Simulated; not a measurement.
# V started on a Mg site in rocksalt MgO, 64 atoms, charge +2

Method: DFT, PBEsol, PAW, plane waves.

Command:

```sh
dft run in.yaml --threads 2 --pin off --max-ram 19000MiB --runs-dir r --events-out ev --progress --plain --backend cuda --devices 0, --max-vram 18GiB
```

The input less its lattice and atoms (starting moments on atoms near the defect: 1 μB in all):

```yaml
crystal:
  symmetry: { detect: false }
kpoints:
  mp_grid: { grid: [1, 1, 1], shift: [0.25, 0.25, 0.25] }
hamiltonian:
  xc: pbesol
total_charge: 2
magnetization:
  spin_polarized: true
scf:
  occupations: { method: fermi_dirac, width: 0.01 }
relax:
  f_tol: 0.03
  max_steps: 80
  escape_saddle: false
  adjacent_minimum: "off"
output:
  forces: true
  eigenvalues: true
  populations: true
  charged_corrections: { epsilon: 9.8 }
```

Start:

```
O Mg V
1.0
     8.42881    0.00000    0.00000
     0.00000    8.42881    0.00000
     0.00000    0.00000    8.42881
O Mg V
32 31 1
Direct
  0.24804 0.99960 0.00191
  0.25141 0.99991 0.49764
  0.24653 0.49911 0.00171
  0.24769 0.50194 0.50092
  0.74788 0.99977 0.99946
  0.74802 0.00207 0.49433
  0.75662 0.49902 0.00031
  0.75347 0.49924 0.49868
  0.00064 0.24968 0.00052
  0.00012 0.24797 0.50087
  0.99992 0.74906 0.00051
  0.99987 0.74658 0.49982
  0.50558 0.24849 0.00171
  0.49907 0.25047 0.50026
  0.50061 0.75250 0.00115
  0.49958 0.75057 0.49962
  0.99869 0.00003 0.25014
  0.99877 0.00073 0.74792
  0.00054 0.50034 0.24942
  0.99911 0.50121 0.75226
  0.50006 0.00016 0.24398
  0.49555 0.99990 0.75091
  0.49859 0.49602 0.24937
  0.50257 0.50274 0.75161
  0.25206 0.25458 0.24818
  0.25022 0.25149 0.75048
  0.25009 0.74555 0.25197
  0.24934 0.74903 0.75431
  0.75244 0.24877 0.25089
  0.74738 0.25248 0.75160
  0.74800 0.74850 0.24677
  0.75395 0.75241 0.74900
  0.00098 0.99695 0.00377
  0.00342 0.00070 0.50049
  0.00158 0.49964 0.00057
  0.99502 0.49989 0.49950
  0.50114 0.99643 0.00115
  0.50509 0.99851 0.50134
  0.49654 0.49847 0.99974
  0.24870 0.24671 0.00378
  0.25073 0.25014 0.50031
  0.24932 0.75126 0.99987
  0.24576 0.74675 0.49743
  0.74731 0.24754 0.99806
  0.75029 0.25105 0.49620
  0.74946 0.74879 0.00353
  0.75070 0.74750 0.49841
  0.25035 0.99575 0.24591
  0.24923 0.00172 0.74979
  0.24847 0.49731 0.24989
  0.25007 0.50048 0.75791
  0.75197 0.99560 0.24958
  0.74914 0.99694 0.75150
  0.75249 0.50270 0.25212
  0.74556 0.50001 0.74936
  0.00280 0.24986 0.24591
  0.00395 0.24644 0.75067
  0.99882 0.75047 0.24752
  0.99836 0.75470 0.74806
  0.49704 0.24958 0.24962
  0.49955 0.25095 0.74595
  0.50036 0.74537 0.25079
  0.49966 0.75097 0.75016
  0.49835 0.50142 0.49883
```

Steps:

| step | energy less the first (eV) | largest force component (eV/Å) |
| --- | --- | --- |
| start | 0.000 | 2.806 |
| 1 | -1.651 | 1.684 |
| 2 | -2.168 | 0.904 |
| 3 | -2.264 | 0.186 |
| 4 | -2.270 | 0.265 |
| 5 | -2.280 | 0.099 |
| 6 | -2.282 | 0.026 |
| 7 | -2.282 | 0.026 |

A structure on the way, about -2.27 eV from the start:

```xyz
64
Lattice="8.4288 0.0000 0.0000 0.0000 8.4288 0.0000 0.0000 0.0000 8.4288" Properties=species:S:1:pos:R:3 pbc="T T T"
O     2.1193    8.4243    8.4279
O     2.1413    8.4266    4.2150
O     2.1265    4.2104    0.0011
O     2.2160    4.2211    4.2146
O     6.3109    8.4249    0.0001
O     6.2855    8.4226    4.2135
O     6.2966    4.2104    8.4272
O     6.2190    4.2037    4.2113
O     0.0003    2.1100    8.4278
O     0.0007    2.1257    4.2131
O     8.4273    6.3097    8.4281
O     8.4277    6.2973    4.2148
O     4.2111    2.1218    0.0018
O     4.2278    2.2845    4.2174
O     4.2148    6.2984    8.4278
O     4.2059    6.1392    4.2100
O     8.4279    8.4250    2.1160
O     8.4283    8.4257    6.3113
O     8.4284    4.2088    2.1288
O     8.4269    4.2109    6.2982
O     4.2136    8.4239    2.1463
O     4.2166    8.4232    6.2823
O     4.2149    4.2152    2.2063
O     4.2099    4.2065    6.2221
O     2.1215    2.1107    2.1264
O     2.1219    2.1102    6.3025
O     2.1212    6.3102    2.1211
O     2.1221    6.3099    6.3055
O     6.3034    2.1117    2.1201
O     6.3065    2.1120    6.3071
O     6.3090    6.3104    2.1247
O     6.3040    6.3090    6.3035
Mg    0.0003    8.4245    0.0005
Mg    0.0005    8.4270    4.2134
Mg    8.4265    4.2110    8.4267
Mg    8.4179    4.2104    4.2140
Mg    4.2147    8.4241    0.0007
Mg    4.2141    8.4187    4.2139
Mg    4.2124    4.2110    8.4267
Mg    2.0995    2.0976    0.0007
Mg    2.0670    2.0848    4.2137
Mg    2.0986    6.3230    8.4271
Mg    2.0615    6.3416    4.2136
Mg    6.3266    2.0983    8.4270
Mg    6.3646    2.0776    4.2152
Mg    6.3289    6.3234    0.0006
Mg    6.3616    6.3378    4.2128
Mg    2.1024    8.4240    2.1012
Mg    2.1041    8.4251    6.3274
Mg    2.0839    4.2109    2.0817
Mg    2.0831    4.2087    6.3468
Mg    6.3255    8.4252    2.1024
Mg    6.3258    8.4244    6.3261
Mg    6.3430    4.2131    2.0821
Mg    6.3407    4.2126    6.3445
Mg    8.4285    2.0994    2.0969
Mg    0.0008    2.0978    6.3295
Mg    0.0011    6.3220    2.0984
Mg    8.4268    6.3251    6.3289
Mg    4.2114    2.0862    2.0664
Mg    4.2123    2.0846    6.3623
Mg    4.2151    6.3337    2.0662
Mg    4.2155    6.3353    6.3610
V     4.2129    4.2119    4.2137
```

End:

```xyz
64
Lattice="8.4288 0.0000 0.0000 0.0000 8.4288 0.0000 0.0000 0.0000 8.4288" Properties=species:S:1:pos:R:3 pbc="T T T"
O     2.1183    8.4255    8.4284
O     2.1443    8.4252    4.2138
O     2.1299    4.2104    8.4287
O     2.2192    4.2128    4.2154
O     6.3091    8.4247    8.4281
O     6.2832    8.4246    4.2140
O     6.2978    4.2107    8.4281
O     6.2131    4.2087    4.2124
O     8.4285    2.1109    8.4284
O     8.4286    2.1256    4.2138
O     8.4279    6.3104    8.4283
O     8.4280    6.2954    4.2137
O     4.2135    2.1246    8.4284
O     4.2179    2.2989    4.2166
O     4.2137    6.2966    8.4280
O     4.2113    6.1243    4.2112
O     8.4283    8.4250    2.1189
O     8.4280    8.4248    6.3087
O     0.0000    4.2106    2.1312
O     8.4281    4.2106    6.2967
O     4.2137    8.4256    2.1444
O     4.2137    8.4246    6.2831
O     4.2150    4.2122    2.2147
O     4.2125    4.2093    6.2137
O     2.1235    2.1130    2.1243
O     2.1225    2.1124    6.3035
O     2.1228    6.3086    2.1229
O     2.1228    6.3091    6.3053
O     6.3048    2.1118    2.1222
O     6.3049    2.1125    6.3051
O     6.3048    6.3091    2.1235
O     6.3043    6.3083    6.3040
Mg    8.4280    8.4250    8.4283
Mg    8.4282    8.4252    4.2137
Mg    8.4278    4.2107    8.4281
Mg    8.4231    4.2102    4.2139
Mg    4.2137    8.4250    8.4285
Mg    4.2135    8.4219    4.2137
Mg    4.2136    4.2104    8.4276
Mg    2.0968    2.0973    8.4285
Mg    2.0630    2.0825    4.2134
Mg    2.0962    6.3238    8.4282
Mg    2.0628    6.3383    4.2143
Mg    6.3311    2.0971    8.4282
Mg    6.3635    2.0824    4.2140
Mg    6.3313    6.3240    8.4283
Mg    6.3638    6.3381    4.2139
Mg    2.0995    8.4249    2.0994
Mg    2.0995    8.4249    6.3286
Mg    2.0824    4.2102    2.0827
Mg    2.0823    4.2104    6.3447
Mg    6.3282    8.4251    2.0993
Mg    6.3280    8.4250    6.3284
Mg    6.3441    4.2104    2.0831
Mg    6.3440    4.2110    6.3444
Mg    8.4282    2.0975    2.0966
Mg    8.4279    2.0973    6.3313
Mg    8.4283    6.3236    2.0964
Mg    8.4280    6.3238    6.3315
Mg    4.2138    2.0832    2.0639
Mg    4.2134    2.0829    6.3640
Mg    4.2139    6.3375    2.0636
Mg    4.2142    6.3377    6.3638
V     4.2122    4.2101    4.2138
```

The calculation finished and met its thresholds.

Time: 66 s of wall time on one NVIDIA H100 with 2 processor threads, on a host shared with other runs; peak host memory 1.3 GiB.

(1) How much energy did the relaxation gain, and which atom moved most?

The moment started at 1 μB and ended at 1.0 μB; no other spin state is shown. 

Answers

(1) 2.28 eV in 7 steps, from a start with small random displacements; atom 16 (O) moved 0.20 Å, the median atom 0.04 Å (drift of the whole cell removed).
